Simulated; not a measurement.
VN (rock salt)

```
VN
1.0
    0.00000     2.05846     2.05846
    2.05846     0.00000     2.05846
    2.05846     2.05846     0.00000
N V
1 1
Cartesian
  0.00000   0.00000   0.00000
  2.05846   2.05846   2.05846
```

Scan: atom 2 (V, nearest neighbour N at 2.058 Å; its periodic images, 2.9 Å or more away, move with it) is displaced along Cartesian [110], direction (0.707, 0.707, 0.000) in Cartesian axes, by s. The other atoms stay.

Calculation: PBE (plane waves to 420 eV, PAW, scalar-relativistic). k mesh 16×16×16 (Γ-centred), Fermi-Dirac smearing 0.05 eV. Energies are smeared free energies. With partly filled bands, energies and forces of such displacements shift with the k mesh and the smearing. F∥ is the force on the atom along that direction. The PAW data are the program's earlier set. VN is run without spin polarisation. VN was relaxed with its symmetry unable to fall. ΔE is measured from the undisplaced structure.

```
s (Å)   F∥ (eV/Å)  ΔE (meV/cell)
------  ---------  -------------
-0.410      3.623              …
-0.328      2.733            392
-0.246      1.868              …
-0.164          …             80
-0.082      0.452             18
0.000       0.000              0
0.082      -0.452             18
0.164           …             80
0.246      -1.868              …
0.328      -2.733            392
0.410      -3.623              …
```

**Question.** Complete the blanks.

**Answer.** 
- -0.410, ΔE (meV/cell): 653
- -0.246, ΔE (meV/cell): 203
- -0.164, F∥ (eV/Å): 1.111
- 0.164, F∥ (eV/Å): -1.111
- 0.246, ΔE (meV/cell): 203
- 0.410, ΔE (meV/cell): 653

(For displaced atoms, the force is minus the slope of the energy, and its curvature is a force constant, which sets phonon frequencies.)
